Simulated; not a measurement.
## ScGa2: balancing the decomposition

Theory: DFT PBE, scalar-relativistic, plane waves, PAW. All cells share a 420 eV cutoff and Γ-centred k meshes spaced at most about 0.3 Å⁻¹ (about 0.25 or finer for metals, 2π included). No spin polarisation.

The zero of energy is the elements' standard structures at the same level; no fitted shifts are applied.

All energies are static (0 K, no zero-point motion).

A trial structure of ScGa2 (reached from: random cell; relaxed: space group I4/mmm (No. 139), a = 4.670 Å, c = 6.046 Å) has a formation energy of -0.117 eV/atom. At its composition the lowest mixture among the elements and 7 reference phases computed alike (others may be missing) consists of these:

| phase | source | ΔE_f (eV/atom) |
| --- | --- | --- |
| ScGa3 (Pm-3m) | COD | -0.498 |
| Sc3Ga5 (Pnma) | Materials Project | -0.603 |

Q: Write the balanced decomposition and find its energy per atom, per formula unit and per mole of formula units.

A: Balancing Sc and Ga gives 4 ScGa2 → ScGa3 + Sc3Ga5. The left side holds 12 atoms, and the products take 4/12 (ScGa3) and 8/12 (Sc3Ga5) of them. The mixture therefore lies at 4/12 × (-0.498) + 8/12 × (-0.603) = -0.568 eV/atom. The reaction energy is -0.568 − (-0.117) = -0.451 eV/atom. Times 3 atoms that is -1.353 eV per ScGa2, and times 96.485 it is -131 kJ per mole of ScGa2. Decomposition is downhill, so the trial structure is unstable against this mixture.
